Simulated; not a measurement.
An unnamed-code run. Input:

Unnamed-code input:
```yaml
crystal:
  lattice:
    - [2.3867387041, 1.3779842333, 4.3373719555]
    - [-2.3867387041, 1.3779842333, 4.3373719555]
    - [0.0, -2.7559684666, 4.3373719555]
  atoms:
    - { symbol: Al, position: [0.6479305535, 0.6479305535, 0.6479305535] }
    - { symbol: Al, position: [0.3520694465, 0.3520694465, 0.3520694465] }
    - { symbol: Al, position: [0.8520694465, 0.8520694465, 0.8520694465] }
    - { symbol: Al, position: [0.1479305535, 0.1479305535, 0.1479305535] }
    - { symbol: O, position: [0.4441389404, 0.0558610596, 0.75] }
    - { symbol: O, position: [0.5558610596, 0.9441389404, 0.25] }
    - { symbol: O, position: [0.75, 0.4441389404, 0.0558610596] }
    - { symbol: O, position: [0.25, 0.5558610596, 0.9441389404] }
    - { symbol: O, position: [0.0558610596, 0.75, 0.4441389404] }
    - { symbol: O, position: [0.9441389404, 0.25, 0.5558610596] }
kpoints:
  mp_grid: { grid: [7, 7, 7] }
basis: { xc_grid: 2 }
hamiltonian:
  xc: pbesol
  pseudopotentials: { paw: { folder: ./paw }, kind: paw }
scf:
  occupations: { method: gaussian, width: 0.01 }
relax:
  f_tol: 0.002
  max_steps: 60
  cell: { stress_tol: 0.03 }
output: { eigenvalues: true }
```

Output (shortened):

```
Relaxation: its limit of steps is 60 (relax.max_steps)
Pseudopotentials: kind: paw
Pseudopotential: Al, paw, valence charge 3
Pseudopotential: O, paw, valence charge 6
Functional definition: PBEsol
Crystal: 10 atoms, lattice volume = 85.591 Å³
Basis set: ecut = 420 eV, 1653 PW (Γ), exchange–correlation on 72×72×72 points (8 copies of the dense FFT grid, shifted against one another)
Bands: 34, of which v1, the nominal top of the filled ones, is band 24 counted from 1 (23 counted from 0)
Symmetry: 12 space group operations
Space group: R-3c (ITA 167), of the structure as read, at distance tolerance 4.4e-5 Å
k-points: 44 of 343
PAW frozen core: Al, regenerated for the run's functional, and the local potential with it
PAW frozen core: O, regenerated for the run's functional, and the local potential with it
Initial density: superposition of atomic densities (chi_scale 0.1, normalization cell, long waves kept (reshape's long-wave potential 0.00 eV rms))
Initial wavefunctions: pseudopotential atomic-orbital guess
Eigensolver: davidson
Functional: x = pbesol(κ = 0.804, μ = 0.12345679012345678), c = pbesol(β = 0.046)
all-band conjugate gradients solve this SCF's bands
SCF 1 converged in 7 iterations: F = -5478.895572 eV  dr2 = 1.40e-8
relax step   1: F+E_penalty+E_count = -5478.89557217 eV  Δ(F+E_penalty+E_count) = +0.000e0 eV  max|allowed force component| = 4.925e-3 eV/Å  Δτ_max = 0.0000 Å  P = -0.010 GPa  Ω = 85.591 Å³  (7 SCF iters, dr2 threshold 1.00e-7 eV, accepted)
density extrapolation: transplant  |δρ|_rms = 6.150e-2 e/Å³  SAD shift = 1.479e-4 e/Å³
Crystal: 10 atoms, lattice volume = 85.590 Å³
Initial density: handed on by an earlier stage of this run
Initial wavefunctions: those handed on with the density
SCF 2 converged in 4 iterations: F = -5478.895576 eV  dr2 = 2.00e-10
relax step   2: F+E_penalty+E_count = -5478.89557628 eV  Δ(F+E_penalty+E_count) = -4.105e-6 eV  max|allowed force component| = 4.324e-3 eV/Å  Δτ_max = 0.0001 Å  P = -0.006 GPa  Ω = 85.590 Å³  energy of the carried Pulay correction = +2.133e-6 eV  (4 SCF …
density extrapolation: transplant  |δρ|_rms = 6.150e-2 e/Å³  SAD shift = 2.097e-4 e/Å³
Crystal: 10 atoms, lattice volume = 85.589 Å³
SCF 3 converged in 3 iterations: F = -5478.895583 eV  dr2 = 7.81e-10
relax step   3: F+E_penalty+E_count = -5478.89558267 eV  Δ(F+E_penalty+E_count) = -6.390e-6 eV  max|allowed force component| = 1.874e-3 eV/Å  Δτ_max = 0.0001 Å  P = -0.002 GPa  Ω = 85.589 Å³  energy of the carried Pulay correction = +6.282e-6 eV  (3 SCF …
Crystal: 10 atoms, lattice volume = 85.589 Å³
Initial wavefunctions: pseudopotential atomic-orbital guess (no wavefunctions were taken with the density)
SCF 4 converged in 4 iterations: F = -5478.895582 eV  dr2 = 7.60e-13
relax step   4: F+E_penalty+E_count = -5478.89558202 eV  Δ(F+E_penalty+E_count) = +6.411e-7 eV  max|allowed force component| = 1.875e-3 eV/Å  Δτ_max = 0.0000 Å  P = -0.002 GPa  Ω = 85.589 Å³  stress off target by 2.62e-3 GPa  SCF on the basis re-selected at …
SCF converged after 4 iterations
Stability not checked: this state was not tested for a lower state beside it, because too few of the mixer's solves of this state at the end of the SCF gave a …
Free energy (F): -5478.895582 eV
Harris-Foulkes:  -5478.895582 eV  (|F-HF|=0.00e0)
Internal energy: -5478.895582 eV  (E = F + TS)
E sigma→0 (E₀):  -5478.895582 eV
Fermi energy:    10.524621 eV
--- Per-component energies (eV) ---
  E_band       = 56.371949
  E_kinetic    = 1136.319649
  E_local      = -1961.659773  (includes V_loc(G=0)·N_el)
  E_nonlocal   = 353.346404
  E_hartree    = 741.657929
  E_xc         = -584.977559
  E_vxc        = -676.778310  (∫ρ·V_xc dr)
  E_paw        = -2772.327718  (= ΣΔE_a)
  E_vpaw       = -278.176601  (= ΣTr[D̂ρ^β])
  E_aug_tail   = 0.004758  (compensation charges beyond the density's cutoff)
  E_ewald      = -2391.547556
  E_core_change = 0.288284  (= ΣΔE_core)
  E_smearing   =  0.000000  (= −TS)
  E_closure    = 0.000000  (closes the sum)
  Σ components = -5478.895582   (vs F -5478.895582, Δ=0.00e0)
--- Forces (eV/Å), atoms counted from 1 ---
  atom   1  Al     0.00000000     0.00000000     0.00187539
  atom   2  Al     0.00000000     0.00000000    -0.00187539
  atom   3  Al     0.00000000     0.00000000    -0.00187539
  atom   4  Al     0.00000000     0.00000000     0.00187539
  atom   5  O     -0.00002508     0.00000000     0.00000000
  atom   6  O      0.00002508     0.00000000     0.00000000
  atom   7  O      0.00001254    -0.00002172     0.00000000
  atom   8  O     -0.00001254     0.00002172     0.00000000
  atom   9  O      0.00001254     0.00002172     0.00000000
  atom  10  O     -0.00001254    -0.00002172     0.00000000
  max |Σ_I F_I| component: 6.36e-18 eV/Å
--- Stress (GPa, compression-positive) ---
       -0.002624       0.000000       0.000000
        0.000000      -0.002624       0.000000
        0.000000       0.000000      -0.000089
  P = ⅓ Tr σ = -0.0018 GPa (-0.018 kbar)
  The stress holds the Pulay correction. Without it, at fixed plane waves, as pw.x and ABINIT print it: P = -0.5347 GPa
  The stress includes an estimate of the error left by incomplete SCF convergence (largest component  0.0000 GPa; it does not cover the PAW one-centre terms).
--- Band table (eV; the first three rows and the last of 44) ---
  k-point 0: bands = ["-11.6204", "-9.2754", "-8.9962", "-8.9962", "-8.6768", "-8.6768", "0.5873", "1.5718", "1.9437", "1.9437", "3.0577", "3.1481", "3.1481", "4.1851", "4.5707", "6.1000", "6.1000", "6.2185", "6.2185", "7.0089", "7.0089", "7.4679", "7.4679", …
  k-point 1: bands = ["-11.5147", "-9.3229", "-9.0655", "-9.0179", "-8.7283", "-8.6834", "0.7028", "1.3539", "1.8078", "2.4442", "2.5577", "3.0824", "3.8866", "4.6114", "4.7934", "5.6998", "6.0370", "6.1321", "6.2991", "6.7562", "6.8486", "7.2013", "7.4425", …
  k-point 2: bands = ["-11.2095", "-9.6523", "-9.0526", "-9.0487", "-8.8470", "-8.7257", "0.8898", "1.4620", "1.4817", "2.3904", "3.0030", "3.4593", "4.7040", "4.7953", "5.2746", "5.4875", "5.6258", "5.7939", "6.1421", "6.1517", "6.7075", "7.0203", "7.3232", …
  k-point 43: bands = ["-10.6262", "-10.4655", "-9.1242", "-9.0288", "-8.7560", "-8.7159", "1.7501", "1.8544", "2.7254", "2.7431", "3.1481", "3.5462", "3.6851", "3.8685", "4.8789", "5.0961", "5.1819", "5.6452", "5.8556", "6.0157", "6.9032", "6.9097", …
  band table: 34 of 34 bands, residual norms ≤ 1.0e-3 eV
--- Relaxed structure (3 steps of the walk, 3 accepted, 1 SCFs on fresh bases) ---
  F+E_penalty+E_count = -5478.89558202 eV   max|allowed force component| = 1.875e-3 eV/Å   (the final SCF, on the basis selected at the relaxed cell)
to start a new deck from the relaxed geometry:
  cell:  # Å, volume = 85.5889 Å³
    - [2.386669649367362, 1.3779443645289564, 4.33752725645331]
    - [-2.386669649367362, 1.3779443645289564, 4.33752725645331]
    - [0.0, -2.755888729057913, 4.33752725645331]
  atoms:
    - { symbol: Al, position: [0.6479436107368844, 0.6479436107368844, 0.6479436107368844] }
    - { symbol: Al, position: [0.3520563892631153, 0.3520563892631153, 0.3520563892631153] }
    - { symbol: Al, position: [0.8520563892631153, 0.8520563892631153, 0.8520563892631153] }
    - { symbol: Al, position: [0.14794361073688464, 0.14794361073688464, 0.14794361073688464] }
    - { symbol: O, position: [0.4441718969576107, 0.05582810304238911, 0.75] }
    - { symbol: O, position: [0.5558281030423892, 0.9441718969576107, 0.2499999999999999] }
    - { symbol: O, position: [0.7499999999999998, 0.4441718969576107, 0.055828103042389166] }
    - { symbol: O, position: [0.25, 0.5558281030423892, 0.9441718969576107] }
    - { symbol: O, position: [0.055828103042389166, 0.7499999999999999, 0.44417189695761067] }
    - { symbol: O, position: [0.9441718969576107, 0.24999999999999994, 0.5558281030423892] }
```

Cost: roughly 40 core-seconds on shared cores.

The cell was relaxed with PBEsol under the symmetry of its start.

Potentials: the earlier of the program's two PAW sets. The files were generated under PBE; for other functionals the program regenerates the frozen cores, and for LDA and PBEsol the local potential too.

The unnamed code is a plane-wave DFT program.
